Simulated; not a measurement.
Ba:
```
CELL_PARAMETERS angstrom
      3.44634    -2.44633     0.00000
      3.44634     2.44633     0.00000
      0.00000     0.00000     6.90187
ATOMIC_POSITIONS crystal
  Ba 0.74993 0.25007 0.25000
  Ba 0.25007 0.74993 0.75000
```

Relaxed with PBEsol. Special points in fractions of this cell's reciprocal vectors: Γ (0.000, 0.000, 0.000); Y (0.500, 0.500, 0.000); F0 (0.376, 0.624, 0.000); Δ0 (-0.376, 0.376, 0.000); Z (0.000, 0.000, 0.500); B0 (-0.376, 0.376, 0.500); G0 (0.376, 0.624, 0.500); T (0.500, 0.500, 0.500); S (0.000, 0.500, 0.000); R (0.000, 0.500, 0.500).

Q: List the band energies nearest the Fermi level at these points for plane-wave PAW PBEsol.

A: In eV from the Fermi level; about four levels below and three above (degenerate sets whole), none deeper than 8.9 eV; points with the same levels are listed once.

| k | below | above |
|---|---|---|
| Γ | -2.77 -0.93 | 0.68 1.52 1.92 |
| Y | -0.93 -0.62 -0.62 | 0.68 1.53 3.48 |
| F0 | -0.30 -0.29 -0.29 | 0.55 1.15 2.94 |
| Z | -1.68 -1.68 | 1.18 1.18 1.20 1.20 |
| B0 | – | 0.32 0.32 0.33 0.33 |
| T | -0.25 -0.25 | 0.22 0.22 1.87 1.87 |
| S | -0.37 -0.37 | 0.52 0.53 0.95 0.95 |
| R | -0.93 -0.93 | 0.70 0.70 1.51 1.51 |

Space group I4/mmm (nearly bcc (W type)). The cell lies within 0.08 Å of space group Im-3m (bcc (W type)), so the lower symmetry may be a remainder of the relaxation. Symmetry was held in the PBEsol relaxation; of distortions, only those at the zone centre were tested. Point labels and valley counts follow the cell and symmetry of the run, lower than the named group. Spin–orbit coupling is left out wherever it is not named.

Potentials: the earlier of the program's two PAW sets. The files were generated under PBE; for other functionals the program regenerates the frozen cores, and for LDA and PBEsol the local potential too.
